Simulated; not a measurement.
A starting guess for Ca:

```xyz
1
Lattice="0.0000 2.7900 2.7900 2.7900 0.0000 2.7900 2.7900 2.7900 0.0000" Properties=species:S:1:pos:R:3 pbc="T T T"
Ca     0.0000     0.0000     0.0000
```

What pressure does DFT-PBE with PAW potentials find here?

-0.5 GPa.

Cell and atoms are relaxed under the start's symmetry. What changes?

The volume shrinks by 3.0 % and the energy changes by -2 meV/atom; space group Fm-3m. Structure at the end of this first relaxation, on a coarse k-mesh:
```xyz
1
Lattice="0.0000 2.7622 2.7622 2.7622 0.0000 2.7622 2.7622 2.7622 0.0000" Properties=species:S:1:pos:R:3 pbc="T T T"
Ca     0.0000     0.0000     0.0000
```

The cell was relaxed with PBE under the symmetry of its start.

Potentials: the earlier of the program's two PAW sets.
